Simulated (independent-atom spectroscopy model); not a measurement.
YCuAs₂: ion backscattering

Material: YCuAs₂, density 6.721 g/cm³ (from a cell in the Crystallography Open Database). Calculated for a thin film: kinematic factor at the mean atomic weight, Rutherford cross section in the laboratory frame with L'Ecuyer screening, area = atoms × cross section. Energy loss, isotope splitting and nuclear resonances are left out, resolution is ideal, and atoms about as light as the ion give no peak.

Input settings:

```yaml
task: "rbs"
elements: ["Y", "Cu", "As"]
counts: [1, 1, 2]
density: 6.721   # g/cm^3
ion: "He"
ion_energy: 1.5   # MeV
scattering_angle: 170   # deg
```

Conditions: 1.5 MeV ⁴He ions, scattering angle 170°.

```csv
energy (keV),assignment,relative intensity,kinematic factor,cross section (b/sr)
1168,Cu,38.6,0.7785,1.94
1213,As,100.0,0.8087,2.51
1254,Y,69.8,0.8362,3.51
```

Question: How do the shares of the listed intensity compare with the atomic fractions?

Answer: As: 48.0 % of the intensity, 50.0 % of the atoms; Y: 33.5 % of the intensity, 25.0 % of the atoms; Cu: 18.5 % of the intensity, 25.0 % of the atoms. The Rutherford cross section grows roughly as Z².
